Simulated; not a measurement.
AgBr (rock salt, Fm-3m) at seven volumes, DFT-PBEsol with PAW potentials, scaled uniformly. One row is withheld.

```tsv
V (Å³/atom)	P (GPa)	gap on the k-mesh (eV)
20.782	6.35	0.52
21.467	3.82	0.51
22.152	1.73	0.50
22.838	0.00	0.50
23.523	-1.43	0.50
24.208	-2.61	0.51
24.893	?	?
```

Task: Fit the shown pressures and predict the withheld one.

Result: P = (3/2)B₀(x^(7/2) − x^(5/2))[1 + (3/4)(B′ − 4)(x − 1)] with x = (V₀/V)^(2/3). Least squares on the six rows gives V₀ = 22.838 Å³/atom, B₀ = 52.3 GPa, B′ = 5.34. At V = 24.893, x = 0.9442 and P = -3.58 GPa. The run itself gave -3.58 GPa.

Task: Do the same for the gap.

Result: A parabola in y = ln(V/V₀) gives E_g = 0.50 + (0.0)y + (3)y² eV; at y = 0.0862 that is 0.52 eV. The run gave 0.52 eV.

Symmetry was held in the PBEsol relaxation. The run is not spin-polarised. Scalar-relativistic: spin–orbit coupling is off unless named, which matters more the heavier the elements.

Potentials: the later of the program's two PAW sets.
